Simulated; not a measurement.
Si (diamond), relaxed and computed with several functionals (plane waves, PAW).

| functional | a (Å) | gap (eV) |
|---|---|---|
| PBE+D3(BJ) | (withheld) | (withheld) |
| PBE | 5.470 | 0.61 |
| LDA | 5.402 | 0.44 |
| r²SCAN+D4 | 5.429 | 0.76 |
| r²SCAN | 5.444 | 0.77 |

Q: Complete the blanks.

A: 
- PBE+D3(BJ), a (Å): 5.421
- PBE+D3(BJ), gap (eV): 0.56

All cells were relaxed under the symmetry of their starts (and spin orders); stability against distortions was not tested throughout.

Potentials: the earlier of the program's two PAW sets. The files were generated under PBE; for other functionals the program regenerates the frozen cores, and for LDA and PBEsol the local potential too.

The program is a plane-wave DFT code.
